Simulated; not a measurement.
**How far is this Al₂Pt from the hull?**

These are results of an electronic-structure code, DFT PBE, scalar-relativistic, plane waves, PAW, not measurements. All cells share a 420 eV cutoff and Γ-centred k meshes spaced at most about 0.3 Å⁻¹ (about 0.25 or finer for metals, 2π included). No spin polarisation.

Energies over the elements count from the elements' standard structures at the same level, with no fitted energy shifts.

All energies are static (0 K, no zero-point motion). Spin–orbit coupling, which can matter for Pt, is left out.

The competitors are the elements and 8 reference phases of this chemical system (from databases or known types: Al21Pt8, Al2Pt, Al3Pt, Al3Pt2, Al3Pt5, AlPt, AlPt2, AlPt3), relaxed at the same level; other known phases may be missing.

The candidate was reached from: random cell.

```
CELL_PARAMETERS angstrom
5.95834 0.00000 0.00000
0.00000 5.95834 0.00000
0.00000 0.00000 2.83670
ATOMIC_POSITIONS crystal
Al 0.66586 0.83414 0.50000
Al 0.33414 0.16586 0.50000
Al 0.16586 0.66586 0.50000
Al 0.83414 0.33414 0.50000
Pt 0.00000 0.00000 0.00000
Pt 0.50000 0.50000 0.00000
```

Question: Is it stable, and against what?

Answer: Not the lowest form: another structure of the same formula lies lower. Its formation energy is -0.626 eV/atom. The lowest competing phase at this composition is this:

| phase | space group | source | share of atoms | ΔE_f (eV/atom) |
| --- | --- | --- | --- | --- |
| Al2Pt | Fm-3m (No. 225) | COD | 1.0000 | -0.884 |

The candidate lies 0.26 eV/atom above this phase. The candidate matches no cell in the subsets of the Crystallography Open Database and the Materials Project at hand. A phase this far over the hull is unlikely to be made.
